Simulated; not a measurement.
A run. Input:

Input:
```yaml
crystal:
  lattice:
    - [4.2946396671, 0.0, 0.0]
    - [-2.1473198335, 3.7192670518, 0.0]
    - [0.0, 0.0, 6.9422600071]
  atoms:
    - { symbol: Li, position: [0.0, 0.0, 0.5] }
    - { symbol: Li, position: [0.6666666667, 0.3333333333, 0.3578161759] }
    - { symbol: Li, position: [0.3333333333, 0.6666666667, 0.6421838241] }
    - { symbol: Nd, position: [0.0, 0.0, 0.0] }
    - { symbol: As, position: [0.3333333333, 0.6666666667, 0.2561849161] }
    - { symbol: As, position: [0.6666666667, 0.3333333333, 0.7438150839] }
kpoints:
  mp_grid: { grid: [8, 8, 4] }
hamiltonian:
  xc: r2scan
  pseudopotentials: { kind: paw }
magnetization: { spin_polarized: true }
scf:
  occupations: { method: gaussian, width: 0.02 }
relax:
  f_tol: 0.01
  max_steps: 60
  cell: { stress_tol: 0.015 }
output: { eigenvalues: true, populations: true }
```

Output (shortened):

```
Nd: projections on atomic orbitals take those of the free atom [Kr 4d10] 4f4 5s2 5p6 5d0 6s2, of charge +0.00 (hamiltonian.pseudopotentials.projection_atoms) …
Pseudopotential: Li, paw, valence charge 3
Pseudopotential: Nd, paw, valence charge 14
Pseudopotential: As, paw, valence charge 15
Functional definition: r2SCAN
Crystal: 6 atoms, lattice volume = 110.888 Å³
Basis set: ecut = 500 eV, 2803 PW (Γ), exchange–correlation on 128×128×216 points (64 copies of the dense FFT grid, shifted against one another)
Bands: 35, of which v1, the nominal top of the filled ones, is band 27 counted from 1 (26 counted from 0)
Symmetry: 12 space group operations
Space group: P-3m1 (ITA 164), of the structure as read, at distance tolerance 4.8e-5 Å
k-points: 35 of 256
Mixer restart at iter 1: flushing history
spin=Collinear: Kerker preconditioning applied to the charge; magnetization (m = ρ↑ − ρ↓) channel mixes plain (no charge-response kernel on spin).
Mixer restart at iter 5: flushing history
Mixer restart at iter 6: flushing history
Mixer restart at iter 22: flushing history
Mixer restart at iter 26: flushing history
Mixer restart at iter 30: flushing history
Mixer restart at iter 31: flushing history
Mixer restart at iter 32: flushing history
Mixer restart at iter 41: flushing history
Mixer restart at iter 44: flushing history
SCF 1 converged in 54 iterations: F = -17696.790346 eV  dr2 = 2.22e-9
relax step   1: F+E_penalty+E_count = -17696.79034581 eV  Δ(F+E_penalty+E_count) = +0.000e0 eV  max|allowed force component| = 7.840e-3 eV/Å  Δτ_max = 0.0000 Å  P = +0.019 GPa  Ω = 110.888 Å³  (54 SCF iters, dr2 threshold 1.00e-7 eV, accepted)
Crystal: 6 atoms, lattice volume = 110.944 Å³
Starting moments: …; this step starts from the density that it was given
spin=Collinear: Resta preconditioning applied to the charge; magnetization (m = ρ↑ − ρ↓) channel mixes plain (no charge-response kernel on spin).
SCF 2 converged in 9 iterations: F = -17696.790361 eV  dr2 = 6.01e-10
relax step   2: F+E_penalty+E_count = -17696.79036143 eV  Δ(F+E_penalty+E_count) = -1.562e-5 eV  max|allowed force component| = 5.172e-3 eV/Å  Δτ_max = 0.0033 Å  P = -0.018 GPa  Ω = 110.944 Å³  energy of the carried Pulay correction = -1.098e-5 eV  (9 SCF …
Crystal: 6 atoms, lattice volume = 110.916 Å³
spin=Collinear: Resta preconditioning applied to the charge; magnetization (m = ρ↑ − ρ↓) channel mixes plain (no charge-response kernel on spin).
SCF 3 converged in 8 iterations: F = -17696.790372 eV  dr2 = 1.17e-10
relax step   3: F+E_penalty+E_count = -17696.79037157 eV  Δ(F+E_penalty+E_count) = -1.015e-5 eV  max|allowed force component| = 2.160e-3 eV/Å  Δτ_max = 0.0009 Å  P = +0.001 GPa  Ω = 110.916 Å³  energy of the carried Pulay correction = -5.474e-6 eV  (8 SCF …
Crystal: 6 atoms, lattice volume = 110.916 Å³
spin=Collinear: Resta preconditioning applied to the charge; magnetization (m = ρ↑ − ρ↓) channel mixes plain (no charge-response kernel on spin).
SCF 4 converged in 11 iterations: F = -17696.790379 eV  dr2 = 4.26e-13
relax step   4: F+E_penalty+E_count = -17696.79037919 eV  Δ(F+E_penalty+E_count) = -7.620e-6 eV  max|allowed force component| = 2.155e-3 eV/Å  Δτ_max = 0.0000 Å  P = +0.001 GPa  Ω = 110.916 Å³  stress off target by 2.91e-3 GPa  SCF on the basis re-selected at …
the relaxation's final electronic state is not compared with the one that a single-point calculation of its input finds at the relaxed geometry …
SCF converged after 11 iterations
Stability not checked (another_mixer)
Magnetization: 3.0000 μB (28.0000 up, 25.0000 down)
Absolute magnetization: 3.3699 μB (∫|ρ↑−ρ↓|, with the PAW one-centre terms)
Spin contamination: 0.0428 ħ² per cell (⟨S²⟩ above its minimum at these occupations)
Per-site moments (μB) at R_I (Å): [(-0.004611220965783828, 1.1006061654408794), (-0.008647013671176951, 1.0639923213278877), (-0.008647013671176842, 1.063992321327888), (3.1031955158907825, 1.2588013085968364), (-0.045635763498723676, 1.0639923213278877), …
Free energy (F): -17696.790379 eV
Harris-Foulkes:  -17696.790379 eV  (|F-HF|=7.28e-12)
Internal energy: -17696.790379 eV  (E = F + TS)
E sigma→0 (E₀):  -17696.790379 eV
Fermi energy:    8.434171 eV
--- Per-component energies (eV) ---
  E_band       = -803.010767
  E_kinetic    = 634.118583
  E_local      = -4921.732690  (includes V_loc(G=0)·N_el)
  E_nonlocal   = -1393.096178
  E_hartree    = 2483.660558
  E_xc         = -400.578911
  E_vxc        = -487.506938  (∫ρ·V_xc dr)
  E_paw        = -9584.998146  (= ΣΔE_a)
  E_vpaw       = 372.553749  (= ΣTr[D̂ρ^β])
  E_aug_tail   = -0.000320  (compensation charges beyond the density's cutoff)
  E_vtau       = 25.331924  (kinetic-family band-sum trace: ∫τ·v_τ [+ j·A + Jᵃ·Aᵃ] dr)
  E_ewald      = -4511.389528
  E_core_change = -2.773747  (= ΣΔE_core)
  E_smearing   =  0.000000  (= −TS)
  E_closure    = 0.000000  (closes the sum)
  Σ components = -17696.790379   (vs F -17696.790379, Δ=0.00e0)
--- Forces (eV/Å), atoms counted from 1 ---
  atom   1  Li     0.00000000     0.00000000     0.00000000
  atom   2  Li     0.00000000     0.00000000    -0.00053951
  atom   3  Li     0.00000000     0.00000000     0.00053951
  atom   4  Nd     0.00000000     0.00000000     0.00000000
  atom   5  As     0.00000000     0.00000000     0.00215497
  atom   6  As     0.00000000     0.00000000    -0.00215497
  max |Σ_I F_I| component: 1.85e-17 eV/Å
--- Stress (GPa, compression-positive) ---
        0.000078       0.000000       0.000000
        0.000000       0.000078       0.000000
        0.000000       0.000000       0.002906
  P = ⅓ Tr σ = 0.0010 GPa (0.010 kbar)
--- Band table (eV; the first three rows and the last of 70) ---
  k-point 0 ↑: bands = ["-39.7463", "-38.7509", "-38.7444", "-30.4274", "-26.6263", "-26.6263", "-26.6259", "-26.6259", "-26.6234", "-26.6229", "-26.6173", "-26.6173", "-26.6172", "-26.6172", "-11.2082", "-10.9949", "-10.9949", "-2.5829", "-1.5252", "4.3405", …
  k-point 1 ↑: bands = ["-39.7463", "-38.7509", "-38.7444", "-30.4274", "-26.6263", "-26.6263", "-26.6258", "-26.6258", "-26.6233", "-26.6229", "-26.6174", "-26.6174", "-26.6172", "-26.6172", "-11.2084", "-10.9949", "-10.9949", "-2.4608", "-1.7074", "4.7713", …
  k-point 2 ↑: bands = ["-39.7463", "-38.7509", "-38.7444", "-30.4274", "-26.6264", "-26.6264", "-26.6258", "-26.6258", "-26.6233", "-26.6230", "-26.6174", "-26.6174", "-26.6171", "-26.6171", "-11.2087", "-10.9949", "-10.9949", "-2.2151", "-2.0102", "5.8368", …
  k-point 34 ↓: bands = ["-39.7473", "-38.7525", "-38.7515", "-28.8899", "-26.6367", "-26.6363", "-26.6363", "-26.6337", "-26.6336", "-26.6333", "-26.6274", "-26.6273", "-26.6272", "-26.6272", "-10.1319", "-10.0436", "-10.0278", "-1.8220", "-1.6285", …
--- Relaxed structure (3 steps of the walk, 3 accepted, 1 SCFs on fresh bases) ---
  F+E_penalty+E_count = -17696.79037919 eV   max|allowed force component| = 2.155e-3 eV/Å   (the final SCF, on the basis selected at the relaxed cell)
  cell:  # Å, volume = 110.9163 Å³
    - [4.295787973171289, -2.887514604218183e-11, 0.0]
    - [-2.147893986560638, 3.720261514052439, 0.0]
    - [0.0, 0.0, 6.940310547477484]
  atoms:
    - { symbol: Li, position: [0.0, 0.0, 0.5] }
    - { symbol: Li, position: [0.6666666666666667, 0.33333333333333326, 0.35826135441432955] }
    - { symbol: Li, position: [0.3333333333333332, 0.6666666666666665, 0.6417386455856703] }
    - { symbol: Nd, position: [0.0, 0.0, 0.0] }
    - { symbol: As, position: [0.3333333333333332, 0.6666666666666665, 0.256182681988912] }
    - { symbol: As, position: [0.6666666666666667, 0.33333333333333326, 0.7438173180110881] }
--- Löwdin populations: 6 sites ---
  site symbol       q [e]    m [muB]
     0     Li      2.3510    -0.0021
     1     Li      2.3673    -0.0017
     2     Li      2.3673    -0.0017
     3     Nd     13.8142     3.1815
     4     As     15.9163    -0.0963
     5     As     15.9163    -0.0963
  spilling = 0.005046 (of n_electrons = 53.000000)
```

Cost: very roughly 3 core-minutes on shared cores.

The workflow started from a Materials Project entry (that database holds measured and hypothetical structures alike); the Crystallography Open Database copy checked does not list it. Its standing as an ambient phase is unchecked. The r²SCAN relaxation kept the symmetry of its start; its stability against distortions is not shown here. The run started spin-polarised, from site moments left out of the input above, and ended ferromagnetic, the only order run, not a proven ground state. The cell computed holds one magnetic atom, so no antiferromagnetic order was within reach. The 4f shell is in the valence, and the state reached may lie above the lowest one. No Hubbard U is applied. Scalar-relativistic: spin–orbit coupling is off unless named, which matters more the heavier the elements.

Potentials: the later of the program's two PAW sets.

The program is a plane-wave DFT code.
